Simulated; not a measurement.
Task: Ga₃Ni₂ (La2O3 or Ni2Al3 type, P-3m1) is relaxed with r²SCAN in a plane-wave PAW code. What lattice parameters of the conventional cell result?

Result: a = 4.023 Å, c = 4.850 Å.

Task: Give the free coordinates with the occupied sites.

Result: In one choice of origin and axes:

```
atom  site  symmetry       x       y       z
----  ----  --------  ------  ------  ------
Ga      2d       3m.  0.6667  0.3333  0.3594
Ga      1a      -3m.  0.0000  0.0000  0.0000
Ni      2d       3m.  0.3333  0.6667  0.1421
```

The first step of the workflow began from a Materials Project structure, measured or hypothetical; the Crystallography Open Database files this formula in space group No. 164, but the cells were not matched. Its standing as an ambient phase is unchecked. The cell was relaxed with r²SCAN under the symmetry of its start; whether a distortion lowers the energy is not shown. No spin polarisation was allowed. Axis ratios of metals converge slowly with the k-mesh, so a and c are less sure than the volume.

Potentials: the earlier of the program's two PAW sets.
